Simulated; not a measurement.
Total density of states per atom from the unnamed program at the PBEsol level (PAW), in 0.25 eV bins, energy from the valence-band maximum:

(E (eV), states/eV/atom): (-4.20, 0.00); (-3.95, 0.15); (-3.70, 0.81); (-3.45, 1.14); (-3.20, 0.58); (-2.95, 0.43); (-2.70, 0.55); (-2.45, 0.50); (-2.20, 0.84); (-1.95, 0.93); (-1.70, 0.97); (-1.45, 0.98); (-1.20, 0.61); (-0.95, 1.14); (-0.70, 1.33); (-0.45, 0.97); (-0.20, 0.08); (0.05, 0.00); (0.30, 0.00); (0.55, 0.00); (0.80, 0.00); (1.05, 0.00); (1.30, 0.00); (1.55, 0.00); (1.80, 0.00); (2.05, 0.00); (2.30, 0.00); (2.55, 0.00); (2.80, 0.00); (3.05, 0.00); (3.30, 0.00); (3.55, 0.01); (3.80, 0.01); (4.05, 0.02); (4.30, 0.03); (4.55, 0.04); (4.80, 0.05); (5.05, 0.06); (5.30, 0.07); (5.55, 0.09); (5.80, 0.11); (6.05, 0.14); (6.30, 0.18); (6.55, 0.24); (6.80, 0.39); (7.05, 0.44); (7.30, 0.31); (7.55, 0.25); (7.80, 0.21); (8.05, 0.20)

Q: Which compound is it?
A. SiO2, P4_12_12 (Si on 4a, O on 8b)
B. Mg, hcp (Mg type)
C. SiO2, P4_32_12 (Si on 4a, O on 8b)
D. MgO, P6_3/mmc (Mg on 2c, O on 2d)

A: D, MgO, P6_3/mmc (Mg on 2c, O on 2d). Top 1 eV of the valence band: O 2p 98 %. Bottom 1 eV of the conduction band: Mg 3s 58 %, O 2s 28 %, O 2p 10 %. Projections are on Löwdin-orthogonalised atomic valence shells; empty p or d shells of many metals are not among them.

The first step of the workflow began from a Materials Project structure, measured or hypothetical; the Crystallography Open Database copy checked does not list it. It is not the phase usual at ambient conditions (space group No. 225). The cell was relaxed with PBEsol under the symmetry of its start; phonons on a q-mesh show no instability.

Potentials: the earlier of the program's two PAW sets. The files were generated under PBE; for other functionals the program regenerates the frozen cores, and for LDA and PBEsol the local potential too.
